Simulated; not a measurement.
The relaxed structure here is a generated cell of GaCuSe2: the first start was made by a random draw of sites in a space group, and the end was not matched to a known phase here, so it may be hypothetical. Known forms of GaCuSe2 include space group No. 122.

A relaxed structure of GaCuSe2. Space group P4₂/mmc (No. 131). All values below come from PBE (plane waves to 420 eV, PAW, scalar-relativistic).

```cif
data_Cu2Ga2Se4
_chemical_formula_sum 'Cu2 Ga2 Se4'
_space_group_name_H-M_alt 'P42/mmc'
_space_group_IT_number 131
_space_group_name_Hall '-P 4c 2'
_cell_length_a 4.29204
_cell_length_b 4.29204
_cell_length_c 9.64513
_cell_angle_alpha 90.000
_cell_angle_beta 90.000
_cell_angle_gamma 90.000
loop_
_atom_site_label
_atom_site_type_symbol
_atom_site_symmetry_multiplicity
_atom_site_Wyckoff_symbol
_atom_site_fract_x
_atom_site_fract_y
_atom_site_fract_z
_atom_site_occupancy
Cu1 Cu 2 e 0.00000 0.00000 0.25000 1
Ga1 Ga 2 c 0.00000 0.50000 0.00000 1
Se1 Se 4 i 0.50000 0.00000 0.12879 1
```

```yaml
volume_per_atom: 22.21 Å³
band_gap: no gap (metallic)
Density of states at the Fermi level: about 0.17 states/eV/atom (0.05 eV Fermi–Dirac broadening, 11×11×5 k-mesh)
shortest_distances: Cu–Se 2.44 Å; Se–Se 2.48 Å; Cu–Ga 3.23 Å; Ga–Se 3.28 Å
k-mesh: 11×11×5
```

Band energies at high-symmetry points (eV from the Fermi level; labels of this space group; no spin-orbit coupling), from −5 eV up to 5.0 eV:

```tsv
point	energies
Γ	-4.71 -4.56 -4.56 -3.77 -3.77 -3.51 -3.38 -3.38 -3.23 -2.97 -2.76 -2.76 -2.42 -1.94 -1.94 -1.47 -1.38 -1.38 -1.05 0.14 0.22 0.22 2.48 2.82 3.78 4.01 4.01 4.03 4.28 4.65 4.65
X	-4.71 -4.60 -4.34 -3.73 -3.54 -3.36 -3.22 -3.06 -3.02 -2.70 -2.46 -2.39 -1.95 -1.79 -1.78 -0.95 -0.85 -0.82 -0.31 0.30 0.89 1.49 1.66 2.28 2.66 2.93 4.35 4.78
M	-4.21 -4.21 -3.83 -3.79 -3.75 -2.85 -2.85 -2.80 -2.74 -2.71 -2.32 -2.25 -2.25 -1.36 -1.30 -0.82 -0.47 -0.47 2.54 3.61 3.61 3.90 4.35 4.52
Z	-4.59 -4.59 -4.56 -4.56 -3.78 -3.78 -3.32 -3.32 -3.00 -3.00 -2.76 -2.76 -2.29 -2.29 -2.13 -2.13 -0.51 -0.51 -0.44 -0.44 1.12 1.12 1.35 1.35 3.13 3.13 4.24 4.24 4.43 4.43
R	-4.33 -4.28 -3.74 -3.36 -3.35 -3.25 -3.08 -2.90 -2.76 -2.46 -1.78 -1.68 -1.38 -1.37 -1.31 -1.11 -0.83 -0.31 0.24 0.50 1.03 1.52 2.56 2.70 3.32 3.66 3.74
A	-4.98 -4.98 -4.85 -4.85 -4.70 -4.70 -4.07 -4.07 -2.84 -2.84 -2.79 -2.79 -2.74 -2.74 -2.37 -2.37 -2.18 -2.18 -1.18 -1.18 0.71 0.71 2.09 2.09 3.77 3.77 4.32 4.32
```

The relaxed cell holds bonded Se–Se pairs (2.48 Å). No spin polarisation in the result.

The run could not lose the symmetry of its start: the end is stationary, and may be a saddle point rather than a minimum.
